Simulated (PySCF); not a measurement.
A molecule has these computed properties:

- highest occupied level (M06-2X/def2-TZVPD, PySCF; gas phase, geometry B3LYP-D3(BJ)/def2-TZVP): -7.81 eV
- orbital gap (M06-2X/def2-TZVPD, PySCF; gas phase, geometry B3LYP-D3(BJ)/def2-TZVP): 6.11 eV
- dipole moment (PBE/def2-TZVPD, PySCF; gas phase, geometry B3LYP-D3(BJ)/def2-TZVP): 3.91 D
- highest occupied level (PBE/def2-TZVPD, PySCF; gas phase, geometry B3LYP-D3(BJ)/def2-TZVP): -6.03 eV
- orbital gap (M06-2X/def2-TZVPD, PySCF; gas phase, geometry PBE0-D3(BJ)/def2-TZVP): 6.22 eV
- highest occupied level (ωB97X/def2-TZVPD, PySCF; gas phase, geometry PBE0-D3(BJ)/def2-TZVP): -9.18 eV
- orbital gap (HF/def2-TZVPD, PySCF; gas phase, geometry B3LYP-D3(BJ)/def2-TZVP): 9.04 eV
- highest occupied level (HF/def2-TZVPD, PySCF; gas phase, geometry B3LYP-D3(BJ)/def2-TZVP): -9.09 eV
- orbital gap (PBE/def2-TZVPD, PySCF; gas phase, geometry B3LYP-D3(BJ)/def2-TZVP): 2.89 eV

Task: Identify it.
A) H3S2+ (SMILES S[SH2+])
B) ClPb+ (SMILES [Cl][Pb+])
C) H2Pb (SMILES [PbH2])
D) PbS (SMILES [S]=[Pb])

Result: D, PbS (SMILES [S]=[Pb]). The others differ: H3S2+ (SMILES S[SH2+]) has highest occupied level -12.82 eV (PBE/def2-TZVPD, PySCF) and highest occupied level -16.97 eV (HF/def2-TZVPD, PySCF); H2Pb (SMILES [PbH2]) has dipole moment 1.54 D (PBE/def2-TZVPD, PySCF; gas phase, geometry B3LYP-D3(BJ)/def2-TZVPD) and orbital gap 2.13 eV (PBE/def2-TZVPD, PySCF; gas phase, geometry B3LYP-D3(BJ)/def2-TZVPD); ClPb+ (SMILES [Cl][Pb+]) has highest occupied level -13.37 eV (PBE/def2-TZVPD, PySCF) and highest occupied level -16.92 eV (ωB97X/def2-TZVPD, PySCF; gas phase, geometry B3LYP-D3(BJ)/def2-TZVP).
